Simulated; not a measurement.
**What DFT gives for YB6**

```
Y B
1.0
     4.12102    0.04750    0.02592
     0.04750    4.16426    0.01986
     0.02592    0.01986    4.12631
Y B
1 6
Direct
  0.00628 0.00140 0.99901
  0.20489 0.49616 0.50199
  0.49158 0.21328 0.49739
  0.78996 0.49910 0.51179
  0.50586 0.79703 0.49656
  0.50149 0.50275 0.20324
  0.49701 0.49230 0.78865
```

Method: r2SCAN, no spin polarisation; PAW, plane waves to 500 eV, 5×4×4 Γ-centred mesh, tetrahedron occupations, atoms fixed.

- Stress: The pressure is -2.5 GPa (compression positive), so with the atoms held at these fractions the cell would first shrink; the forces are large, so a full relaxation may end otherwise. The principal stresses -7.8, -2.3, 2.4 GPa differ, so its shape would change too.
- Forces: The largest is on B3: 3.12 eV/Å, components (0.95, -2.97, -0.13). It makes 153° with the line to a nearest neighbour, B2 at 1.65 Å, pointing away from it.
- Electronic structure: It is a metal, with about 0.89 states/eV a cell as the mean within 0.25 eV of the Fermi level, mostly Y d (55 %) and B p (40 %).

Origin: a known structure type with other elements, at an estimated volume, so it need not be a known compound. Caveats: empty levels are not fully converged; the k mesh is coarse if the cell is a metal; atoms or cell far from equilibrium; forces and stress under tetrahedra may miss the slope of the energy.

Cost: the run behind this (7 atoms in its input) needed 20 s of wall time on one thread (processor not recorded). The program was a development build.
